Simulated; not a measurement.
Ti: stiffness from a series of strains

```
CELL_PARAMETERS angstrom
2.95000 0.00000 0.00000
-1.47500 2.55477 0.00000
0.00000 0.00000 4.68600
ATOMIC_POSITIONS crystal
Ti 0.33333 0.66667 0.25000
Ti 0.66667 0.33333 0.75000
```

Atoms are numbered in the order listed.

The cell comes from COD entry 9008517, which wasn't checked; take it as a given geometry.

Method: DFT, PBEsol, all-electron LAPW, scalar-relativistic.

Settings: a Γ-centred 13×13×7 k mesh, Fermi–Dirac smearing of 0.08 eV, basis error target 0.5 meV/atom, no spin polarisation.

The strain is applied along the Cartesian axes of the cell as listed (γ is the engineering shear, twice εxy = εyz = εzx). Fractional coordinates are held (clamped ions).

σ is the change of stress from the unstrained cell, whose pressure is -5.81 GPa (positive in compression); in σ tension is positive, so slopes are stress–strain coefficients at that pressure. In a metal the k mesh adds noise.

Only quantities that a quadratic follows smoothly over the whole series are listed; rougher ones are left out.

| γ | σxy (GPa) | σyz (GPa) |
| --- | --- | --- |
| -0.0300 | -1.86 | -1.22 |
| -0.0200 | -1.23 | -0.81 |
| -0.0100 | -0.61 | -0.40 |
| 0.0000 | 0.00 | 0.00 |
| 0.0200 | 1.15 | 0.73 |
| 0.0300 | 1.67 | 1.06 |

Fit the series and read off the stiffness at zero strain.

Least-squares fits y = p0 + p1 x + p2 x² to the rows give σxy (GPa): p1 = 59.1, p2 = -100; σyz (GPa): p1 = 38.2, p2 = -84.

One run, at γ = 0.0100, is withheld. Predict its row.

The fits give 0.58, 0.37; the run gave 0.59, 0.38.

Cost: 7 timed runs behind this (inputs of 2 atoms) needed 11 to 82 s of wall time each (median 79 s), on one thread of Arm Neoverse V1 or Intel Xeon 6975P-C (Granite Rapids). Launch command: `dft run input.yaml --threads 1 --pin off --max-ram 3072MiB --backend cpu --events-out ev --progress --plain --runs-dir out`. The hosts were shared with other jobs. The program was a development build.
